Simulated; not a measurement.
RuS2:
```
CELL_PARAMETERS angstrom
      5.58036     0.00000     0.00000
      0.00000     5.58036     0.00000
      0.00000     0.00000     5.58036
ATOMIC_POSITIONS crystal
  Ru 0.00000 0.00000 0.00000
  Ru 0.50000 0.00000 0.50000
  Ru 0.50000 0.50000 0.00000
  Ru 0.00000 0.50000 0.50000
  S  0.38630 0.38630 0.38630
  S  0.11370 0.61370 0.88630
  S  0.88630 0.11370 0.61370
  S  0.61370 0.88630 0.11370
  S  0.61370 0.61370 0.61370
  S  0.88630 0.38630 0.11370
  S  0.11370 0.88630 0.38630
  S  0.38630 0.11370 0.88630
```

Relaxed with PBEsol.

Q: Decompose the optical modes at the zone centre into irreducible representations, and say which are infrared and Raman allowed.

A: Point group m-3: Γ_opt = Ag + 2Au + Eg + 2Eu + 3Tg + 5Tu. Infrared: Tu. Raman: Ag, Eg, Tg.

Q: Assign frequencies (DFPT, the unnamed program at the PBEsol level (PAW); without the LO–TO term).

A: Au 179, Tu 184, Eu 200, Tu 243, Au 314, Tu 331, Tu 364, Tg 367, Eg 367, Eu 368, Ag 369, Tu 384, Tg 397, Tg 439 cm⁻¹.

Space group Pa-3. Symmetry was held in the PBEsol relaxation; of distortions, only those at the zone centre were tested. The run is not spin-polarised.

Potentials: the later of the program's two PAW sets.
